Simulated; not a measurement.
Consider the following.

HfS$_{3}$:
```
CELL_PARAMETERS angstrom
      5.14160     0.00000     0.00000
      0.00000     3.60920     0.00000
     -1.19522     0.00000     9.14596
ATOMIC_POSITIONS crystal
  Hf 0.28500 0.75000 0.65081
  Hf 0.71500 0.25000 0.34919
  S  0.87709 0.75000 0.17915
  S  0.12291 0.25000 0.82085
  S  0.23796 0.25000 0.44832
  S  0.76204 0.75000 0.55168
  S  0.52687 0.25000 0.82063
  S  0.47313 0.75000 0.17937
```

This is the r²SCAN-relaxed structure. x, y and z are the axes in which the lattice vectors are written.

Q: All from DFT-r²SCAN with PAW potentials, unless another level is named. Predict the band gap.

A: 1.48 eV (indirect).

Q: Predict the valence-band maximum.

A: at Γ.

Q: Give the conduction-band minimum.

A: at B (k = 0.000, 0.000, 0.500 in fractions of the reciprocal vectors).

Space group P2_1/m. The first step of the workflow began from a Materials Project structure, measured or hypothetical; the Crystallography Open Database copy checked does not list it. Whether it is the stable phase at ambient conditions was not checked. The cell was relaxed with r²SCAN under the symmetry of its start; its stability against distortions is not shown here. No spin polarisation was allowed. A crystal of weakly bound layers computed without a dispersion correction: the cell and the soft elastic constants depend strongly on that. Scalar-relativistic: spin–orbit coupling is off unless named, which matters more the heavier the elements.

Potentials: the later of the program's two PAW sets.
